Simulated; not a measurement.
In₃Ru in space group P4_2/mnm (No. 136; In on 8j, In on 4c, Ru on 4f) at seven volumes, plane-wave PAW PBEsol, shape and atoms relaxed at each. One row is withheld.

| V (Å³/atom) | P (GPa) |
|---|---|
| 20.065 | ? |
| 20.726 | 6.87 |
| 21.388 | 3.14 |
| 22.049 | 0.00 |
| 22.711 | -2.64 |
| 23.372 | -4.83 |
| 24.034 | -6.67 |

Q: Fit the shown pressures and predict the withheld one.

A: Third-order Birch–Murnaghan: P = (3/2)B₀(x^(7/2) − x^(5/2))[1 + (3/4)(B′ − 4)(x − 1)] with x = (V₀/V)^(2/3). Least squares on the six rows gives V₀ = 22.049 Å³/atom, B₀ = 95.52 GPa, B′ = 4.89. At V = 20.065, x = 1.0649 and P = 11.35 GPa. The run itself gave 11.31 GPa.

The workflow started from a Materials Project entry (that database holds measured and hypothetical structures alike); the Crystallography Open Database copy checked does not list it. Whether it is the stable phase at ambient conditions was not checked. Symmetry was held in the PBEsol relaxation; whether a distortion lowers the energy is not shown. The run is not spin-polarised.

Potentials: the later of the program's two PAW sets.
